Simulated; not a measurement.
Polymorphs of GeS, each relaxed with the unnamed program at the PBE level (PAW):

A: P6_3mc
a = b = 4.633 Å, c = 15.894 Å, α = β = 90.00°, γ = 120.00°

| atom | site | symmetry | x | y | z |
|---|---|---|---|---|---|
| Ge | 2a | 3m. | 0.0000 | 0.0000 | 0.0165 |
| Ge | 2b | 3m. | 0.3333 | 0.6667 | 0.3429 |
| Ge | 2b | 3m. | 0.6667 | 0.3333 | 0.1827 |
| S | 2a | 3m. | 0.0000 | 0.0000 | 0.3626 |
| S | 2b | 3m. | 0.3333 | 0.6667 | 0.1883 |
| S | 2b | 3m. | 0.6667 | 0.3333 | 0.0308 |

B: Pnma
a = 8.237 Å, b = 3.640 Å, c = 5.859 Å, α = β = γ = 90.00°

```
atom  site  symmetry       x       y       z
----  ----  --------  ------  ------  ------
Ge      4c       .m.  0.0198  0.2500  0.7418
S       4c       .m.  0.3269  0.2500  0.4213
```

Rank these by energy per atom at 0 K (lowest first), as PBE gives it.

B (+0 meV/atom), A (+131 meV/atom)

Give each one's gap.

A 1.07 eV; B 0.80 eV.

Both cells are constructed (a structure type filled with these elements). B shares its space group with the known layered GeS but relaxed to a different structure, so the known phase isn't among these candidates. All cells were relaxed under the symmetry of their starts (and spin orders); stability against distortions was not tested throughout. Scalar-relativistic: spin–orbit coupling is off unless named, which matters more the heavier the elements.

Energies hold the estimated change up to a 700 eV cutoff; steps of a few meV lie near the error of the meshes.

Potentials: the later of the program's two PAW sets.
